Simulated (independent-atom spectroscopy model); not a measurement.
## X-ray reflectivity of Al / LiNbO₃ / InSb / GaP / Si

Simulated: specular X-ray reflectivity by Parratt recursion with Névot-Croce roughness and Henke factors; no beam divergence or background; θ is the grazing angle of incidence, not 2θ. Photon energy 6930.3 eV; layers from the top.

| layer | density (g/cm³) | thickness (nm) | roughness of its top (nm) |
| --- | --- | --- | --- |
| Al | 2.51 | 18.4 | 0.64 |
| LiNbO₃ | 4.28 | 9.35 | 0.99 |
| InSb | 5.53 | 1.84 | 0.61 |
| GaP | 3.62 | 19.2 | 0.61 |
| Si | 2.33 | substrate | 0.81 |

```
θ (°)  log₁₀ R
 0.07    -0.01
 0.09    -0.01
 0.11    -0.01
 0.13    -0.01
 0.15    -0.01
 0.17    -0.02
 0.19    -0.02
 0.21    -0.03
 0.23    -0.03
 0.25    -0.05
 0.27    -0.07
 0.29    -0.15
 0.31    -0.50
 0.33    -0.94
 0.35    -0.88
 0.37    -0.77
 0.39    -0.74
 0.41    -0.93
 0.43    -1.43
 0.45    -2.55
 0.47    -2.99
 0.49    -2.62
 0.51    -2.56
 0.53    -2.30
 0.55    -2.22
 0.57    -2.47
 0.59    -3.01
 0.61    -2.60
 0.63    -2.19
 0.65    -2.07
 0.67    -2.17
 0.69    -2.44
 0.71    -2.91
 0.73    -3.61
 0.75    -5.47
 0.77    -3.70
 0.79    -3.02
 0.81    -2.69
 0.83    -2.57
 0.85    -2.64
```

The reflectivity stays below one half from 0.31° on. Away from its ends the grid shows 4 minima deeper than 0.02 in log₁₀ R, and log₁₀ R is -2.6 at 0.85°.
